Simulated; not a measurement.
LaN (rock salt)

```cif
data_La4N4
_chemical_formula_sum 'La4 N4'
_space_group_name_H-M_alt 'Fm-3m'
_space_group_IT_number 225
_space_group_name_Hall '-F 4 2 3'
_cell_length_a 5.31045
_cell_length_b 5.31045
_cell_length_c 5.31045
_cell_angle_alpha 90.000
_cell_angle_beta 90.000
_cell_angle_gamma 90.000
loop_
_atom_site_label
_atom_site_type_symbol
_atom_site_symmetry_multiplicity
_atom_site_Wyckoff_symbol
_atom_site_fract_x
_atom_site_fract_y
_atom_site_fract_z
_atom_site_occupancy
La1 La 4 b 0.50000 0.50000 0.50000 1
N1 N 4 a 0.00000 0.00000 0.00000 1
```
(The calculation used a cell of 2 atoms; values per cell refer to that cell.)

Two coordinates are scanned: the volume, and the ratio of the stretch along z (the conventional c axis) to the stretch across it. Atoms keep their fractional coordinates.

All values below come from PBE (plane waves to 420 eV, PAW, scalar-relativistic). k mesh 15×15×15 (Γ-centred), Fermi-Dirac smearing 0.05 eV. Energies are smeared free energies. With partly filled bands, the response to shear is sensitive to the k mesh, so small differences along c/a are uncertain. At this level the bands of LaN touch or barely overlap. LaN is run without spin polarisation. LaN was relaxed with its symmetry unable to fall. The relaxation of LaN began in P3_121 and ended in this group. The last digit holds for this mesh only.

Changes of ΔE (kJ/mol of atoms) from the point V/V₀ = 1.000, (c/a)/(c/a)₀ = 1.000 when one coordinate moves alone (two changes are said to add if the coupling is within 5 % of the smaller one, nearly so within 20 %):

| point | change |
|---|---|
| V/V₀ = 1.000, (c/a)/(c/a)₀ = 0.880 | 8.20 |
| V/V₀ = 1.000, (c/a)/(c/a)₀ = 0.920 | 3.38 |
| V/V₀ = 1.000, (c/a)/(c/a)₀ = 0.960 | 0.78 |
| V/V₀ = 0.920, (c/a)/(c/a)₀ = 1.000 | 5.02 |
| V/V₀ = 0.947, (c/a)/(c/a)₀ = 1.000 | 2.14 |
| V/V₀ = 0.973, (c/a)/(c/a)₀ = 1.000 | 0.51 |
| V/V₀ = 1.027, (c/a)/(c/a)₀ = 1.000 | 0.47 |
| V/V₀ = 1.053, (c/a)/(c/a)₀ = 1.000 | 1.79 |
| V/V₀ = 1.080, (c/a)/(c/a)₀ = 1.000 | 3.87 |
| V/V₀ = 1.000, (c/a)/(c/a)₀ = 1.040 | 0.70 |
| V/V₀ = 1.000, (c/a)/(c/a)₀ = 1.080 | 2.65 |
| V/V₀ = 1.000, (c/a)/(c/a)₀ = 1.120 | 5.67 |

Q: What is the change at V/V₀ = 0.920, (c/a)/(c/a)₀ = 1.080, where both move, and how far is it from the sum?

A: The sum of the single changes is 5.02 + (2.65) = 7.67; the calculation gives 8.73, so the coupling contributes 1.06 (over 20 % of the smaller single change, not additive).

Q: What is the change at V/V₀ = 0.947, (c/a)/(c/a)₀ = 1.120, where both move, and how far is it from the sum?

A: The sum of the single changes is 2.14 + (5.67) = 7.81; the calculation gives 9.40, so the coupling contributes 1.59 (over 20 % of the smaller single change, not additive).

(A scan under strain: stresses follow from slopes of the energy per volume, elastic moduli from its curvatures.)
